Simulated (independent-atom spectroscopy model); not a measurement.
**X-ray reflectivity of CdTe / SnO₂ / BaTiO₃ / SiO₂ / Si**

Simulated: specular X-ray reflectivity by Parratt recursion with Névot-Croce roughness and Henke factors; no beam divergence or background; θ is the grazing angle of incidence, not 2θ. Photon energy 10000 eV; layers from the top.

```csv
layer,density (g/cm³),thickness (nm),roughness of its top (nm)
CdTe,5.18,53.2,0.85
SnO₂,6.74,39.7,0.15
BaTiO₃,5.45,2.68,0.72
SiO₂,2.02,3.89,0.38
Si,2.33,substrate,0.18
```

```tsv
θ (°)	log₁₀ R
0.06	-0.02
0.07	-0.02
0.08	-0.02
0.09	-0.03
0.1	-0.03
0.11	-0.04
0.12	-0.04
0.13	-0.04
0.14	-0.05
0.15	-0.06
0.16	-0.06
0.17	-0.07
0.18	-0.08
0.19	-0.09
0.2	-0.10
0.21	-0.12
0.22	-0.15
0.23	-0.19
0.24	-0.30
0.25	-0.49
0.26	-0.66
0.27	-1.00
0.28	-0.74
0.29	-1.26
0.3	-1.45
0.31	-1.08
0.32	-1.28
0.33	-1.59
0.34	-1.85
0.35	-1.60
0.36	-1.39
0.37	-1.87
0.38	-1.95
0.39	-2.11
0.4	-2.12
0.41	-1.68
0.42	-1.91
0.43	-2.60
0.44	-2.25
0.45	-2.48
0.46	-2.30
0.47	-1.98
0.48	-2.26
0.49	-3.20
0.5	-2.55
0.51	-2.59
0.52	-2.67
0.53	-2.33
0.54	-2.46
0.55	-3.48
0.56	-2.96
0.57	-2.67
0.58	-2.89
0.59	-2.78
0.6	-2.70
0.61	-3.23
0.62	-3.75
0.63	-2.89
0.64	-2.89
0.65	-3.16
```

The reflectivity stays below one half from 0.25° on. Away from its ends the grid shows 11 minima deeper than 0.02 in log₁₀ R, and log₁₀ R is -3.2 at 0.65°. Above the critical angle this step would barely resolve the fastest fringes.
